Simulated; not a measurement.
Ti3C2F2:
```yaml
crystal:
  lattice:
    - [3.05643, 0.00000, 0.00000]
    - [-1.52822, 2.64695, 0.00000]
    - [0.00000, 0.00000, 41.00000]
  atoms:
    - { symbol: F, position: [0.00000, 0.00000, 0.41251] }
    - { symbol: Ti, position: [0.33333, 0.66667, 0.44268] }
    - { symbol: C, position: [0.66667, 0.33333, 0.46859] }
    - { symbol: Ti, position: [0.00000, 0.00000, 0.50000] }
    - { symbol: C, position: [0.33333, 0.66667, 0.53141] }
    - { symbol: Ti, position: [0.66667, 0.33333, 0.55732] }
    - { symbol: F, position: [0.00000, 0.00000, 0.58749] }
```
The layer is periodic in x and y and isolated along z.

In-plane strain on the r²SCAN+D4-relaxed layer, atoms relaxed; r²SCAN+D4 in a plane-wave PAW code. Strained cells keep their symmetry and size, so buckling under compression is not allowed; words on stability below refer to the unstrained layer.

| strain x / y (%) | ΔE (meV/atom) | tension xx (N/m) | tension yy (N/m) | thickness (Å) | work function (eV) |
|---|---|---|---|---|---|
| -4 / -4 | 50.6 | -18.69 | -18.69 | 7.38 | 4.54 |
| -2 / -2 | 12.5 | -8.88 | -8.88 | 7.27 | 4.50 |
| -1 / 0 | 1.2 | -3.45 | -0.84 | 7.20 | 4.51 |
| 0 / 0 | 0.0 | 0.00 | 0.00 | 7.17 | 4.52 |
| 1 / 0 | 1.2 | 3.31 | 0.82 | 7.15 | 4.53 |
| 2 / 2 | 11.7 | 7.83 | 7.83 | 7.09 | 4.57 |
| 4 / 4 | 45.2 | 14.51 | 14.51 | 7.00 | 4.62 |

Space group P-3m1 (M3X2T2 MXene-type). The layer was typed in or built on a layer type; whether it exists free-standing was not checked. Symmetry was held in the r²SCAN+D4 relaxation; whether a distortion lowers the energy is not shown. The run is not spin-polarised.

Potentials: the later of the program's two PAW sets.
